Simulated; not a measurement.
The relaxed structure here is a generated cell of AlPt: the first start was made by placing the elements on the sites of a structure type, and the end was not matched to a known phase here, so it may be hypothetical.

A relaxed structure of AlPt. The numbers are results of PBE (plane waves to 420 eV, PAW, scalar-relativistic), not measurements.

```cif
data_Al4Pt4
_chemical_formula_sum 'Al4 Pt4'
_space_group_name_H-M_alt 'P 1'
_space_group_IT_number 1
_cell_length_a 5.29917
_cell_length_b 4.90558
_cell_length_c 4.69842
_cell_angle_alpha 90.000
_cell_angle_beta 90.000
_cell_angle_gamma 90.000
loop_
_space_group_symop_operation_xyz
  'x, y, z'
loop_
_atom_site_label
_atom_site_type_symbol
_atom_site_fract_x
_atom_site_fract_y
_atom_site_fract_z
_atom_site_occupancy
Al1 Al 0.33978 0.56052 0.25000 1
Al2 Al 0.33978 0.93948 0.75000 1
Al3 Al 0.66022 0.06052 0.25000 1
Al4 Al 0.66022 0.43948 0.75000 1
Pt1 Pt 0.82521 0.55677 0.25000 1
Pt2 Pt 0.82521 0.94323 0.75000 1
Pt3 Pt 0.17479 0.05677 0.25000 1
Pt4 Pt 0.17479 0.44323 0.75000 1
```

Q: Find the space group and the Wyckoff positions (tolerance 0.01 Å).

A: Space group Pbcm (No. 57); a = 5.299 Å, b = 4.906 Å, c = 4.698 Å, α = β = γ = 90.00°

```csv
atom,site,symmetry,x,y,z
Al,4d,..m,0.6602,0.0605,0.2500
Pt,4d,..m,0.1748,0.0568,0.2500
```

This is the AFLOW prototype AB_oP8_57_d_d (as in TlF).

Q: Give the shortest distances between elements (the closest pairs, up to four, under 3.6 Å).

A: Al–Pt 2.57 Å; Al–Al 2.96 Å; Pt–Pt 3.02 Å.

The volume per atom is 15.27 Å³, the band gap is zero (metallic) and the density of states at the Fermi level is about 0.40 states/eV/atom (0.05 eV Fermi–Dirac broadening, 9×10×10 k-mesh).

No spin polarisation in the result.

The run could not lose the symmetry of its start; a randomly shaken copy of 8 atoms returns to this structure.
